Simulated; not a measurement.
A comparison from first-principles data. An acoustic mirror alternates quarter-wave layers of high and low impedance; the larger the ratio, the fewer layers.

The reference row is α-quartz SiO2. Each row is paired with the reference. Frequency 3.5 GHz, 4 pairs, polycrystalline averages.

Where the numbers come from: density: r²SCAN, relaxed cell; longitudinal speed: r²SCAN, elastic tensor, Hill average.

Runs started from generated or typed cells of the structure named: fcc Ag; fcc Au; fcc Ni. Magnetic states: fcc Ni ferromagnetic, the lowest of the collinear orders tried. Functionals of the SCAN family are commonly reported to give itinerant 3d magnets too large moments; the fcc Ni cell here comes out denser than measured. Spin–orbit coupling is left out unless named.

The figures follow from the printed values by these rules: Z = ρ v_l; layer = v_l/4f; ratio = larger Z over smaller Z; isolation ≈ 20 × 4 × log₁₀(ratio), up to a constant set by the substrate.

| crystal | density (g/cm³) | v_l (km/s) | impedance (MRayl) | quarter wave (nm) | impedance ratio | isolation (dB) |
|---|---|---|---|---|---|---|
| fcc Ag | 10.36 | 3.67 | 38.02 | 262 | 2.373 | 30 |
| fcc Au | 18.65 | 3.08 | [?] | [?] | [?] | [?] |
| α-quartz SiO2, reference | 2.64 | 6.07 | 16.02 | 434 | 1.000 | 0 |
| fcc Ni | 9.26 | 6.25 | [?] | [?] | [?] | [?] |

Task: Some entries are withheld; supply them.

Result: 
- fcc Au: Z = 18.65 × 3.08 = 57.44 MRayl; quarter wave: 3.08 km/s/(4 × 3.5 GHz) = 220 nm; impedance ratio: larger of 57.44/16.02 and its inverse = 3.586; isolation: 20 × 4 × log₁₀(3.586) = 44 dB.
- fcc Ni: Z = 9.26 × 6.25 = 57.88 MRayl; quarter wave: 6.25 km/s/(4 × 3.5 GHz) = 446 nm; impedance ratio: larger of 57.88/16.02 and its inverse = 3.613; isolation: 20 × 4 × log₁₀(3.613) = 45 dB.

In order of impedance ratio, highest first: fcc Ni (3.613 ± 0.11) ≈ fcc Au (3.586 ± 0.11), fcc Ag (2.373 ± 0.075). The ± follows from allowances picked for this note (density 1 %, longitudinal speed 3 %), carried to first order and added in quadrature, each row's own inputs moving alone; ≈ joins neighbours closer than their two ± added in quadrature.

Sputtered films are textured or amorphous and softer than these crystals; shear waves need a mirror of their own. Where several phases of a formula are at hand, those over 0.1 eV/atom above the lowest were not drawn (by r²SCAN where it compared them, else by the largest value; a layered or molecular lowest phase counts only with a dispersion term); other phases could lie lower still. Rows are a sample by related chemistry or structure, familiar materials first, kept where one row at least reaches a ratio of 2.5. Limits of the draw: impedance over 8 MRayl; for moduli and speeds, an anisotropy index under 2.5, no layered crystals; no unfamiliar magnets, and cubic perovskites only if shown or known to be stable. As a rule kept out of such tables: 4f compounds, open-shell compounds run without a Hubbard term, cells found unstable in the tests at hand, cells close to a higher symmetry, and runs set to a pressure or over 12 % in volume from the crystal's fullest run.
